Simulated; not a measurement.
The relaxed structure here is a generated cell of Pd: the first start was made by placing the elements on the sites of a structure type, and the end was not matched to a known phase here, so it may be hypothetical. Known forms of Pd include space group No. 225.

One stationary structure of Pd. Space group R-3m (No. 166). Method: PBE (plane waves to 420 eV, PAW, scalar-relativistic).

```cif
data_Pd4
_chemical_formula_sum 'Pd4'
_space_group_name_H-M_alt 'P 1'
_space_group_IT_number 1
_cell_length_a 9.31233
_cell_length_b 9.31233
_cell_length_c 9.31233
_cell_angle_alpha 17.176
_cell_angle_beta 17.176
_cell_angle_gamma 17.176
loop_
_space_group_symop_operation_xyz
  'x, y, z'
loop_
_atom_site_label
_atom_site_type_symbol
_atom_site_fract_x
_atom_site_fract_y
_atom_site_fract_z
_atom_site_occupancy
Pd1 Pd 0.87527 0.87527 0.87527 1
Pd2 Pd 0.70805 0.70805 0.70805 1
Pd3 Pd 0.29195 0.29195 0.29195 1
Pd4 Pd 0.12473 0.12473 0.12473 1
```

| Property | Result |
|---|---|
| Volume per atom | 15.36 Å³ |
| Density | 11.50 g/cm³ |
| Band gap | no gap (metallic) |
| Density of states at the Fermi level | about 2.6 states/eV/atom (0.05 eV Fermi–Dirac broadening, 19×19×19 k-mesh) |
| Shortest distances | Pd–Pd 2.78 Å |
| k-mesh | 19×19×19 |

No spin polarisation in the result. A magnetic state may lie lower.

The run could not lose the symmetry of its start, so the end can be a saddle point.

It was reached from a disturbed copy of a R-3m (No. 166) cell, against which it lies -0.12 eV/atom.
